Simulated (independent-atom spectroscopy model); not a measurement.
## Electron backscattering and penetration of CsAlCuF₆

Material: CsAlCuF₆, density 4.167 g/cm³ (from a DFT-relaxed cell). Monte Carlo simulation with 6000 electron tracks, free-atom Dirac elastic cross sections and the Joy-Luo stopping power; no straggling, secondaries or channelling.

Beam tilt 30° from the normal.

| beam (keV) | backscatter coefficient | mean exit energy / beam energy | depth holding 99 % of tracks (nm) | median deposition depth (nm) | radius holding 90 % of exits (nm) |
| --- | --- | --- | --- | --- | --- |
| 3 | 0.31 | 0.68 | 100 | 31 | 59 |
| 5 | 0.31 | 0.69 | 230 | 67 | 130 |
| 10 | 0.31 | 0.70 | 680 | 210 | 410 |

Run: 0.61 s of CPU time on 1 thread of Intel(R) Xeon(R) Processor @ 2.60GHz (shared host), peak memory 0.87 GiB.
